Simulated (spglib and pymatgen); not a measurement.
Film: MnAs, P6₃/mmc (No. 194), a = b = 3.7475 Å, c = 5.7162 Å, α = β = 90.00°, γ = 120.00°.

Substrate: TiO2, P4₂/mnm (No. 136), a = b = 4.5998 Å, c = 2.9592 Å, α = β = γ = 90.00°; face (001).

Problem. How well do low-index faces of MnAs match TiO2 (001)? Give a small common cell within about 3 % in length and 1 % in angle.

Solution. One answer among several that fit: lattice matching after Zur and McGill, cells up to 250 Å², about 3 % in length and 1 % in angle, strain as put on the film; geometry alone, chemistry at the interface ignored.

```csv
film face,film meshes,substrate meshes,area (Å²),side 1 (Å),side 2 (Å),angle (°),strain 1 (%),strain 2 (%)
(001),14,8,169.3,6.51,26.02,90.0,+0.2,-0.8
(100),8,8,169.3,9.20,18.97,76.0,-2.4,+1.3
(110),none,–,–,–,–,–,–,–
(101),7,8,169.3,13.01,14.55,63.4,-1.0,-0.9
```

TiO2: Structure: Materials Project mp-2657, relaxed with DFT.

Structure: Materials Project mp-610, relaxed with DFT. Worked out with spglib and pymatgen to 0.01 Å.
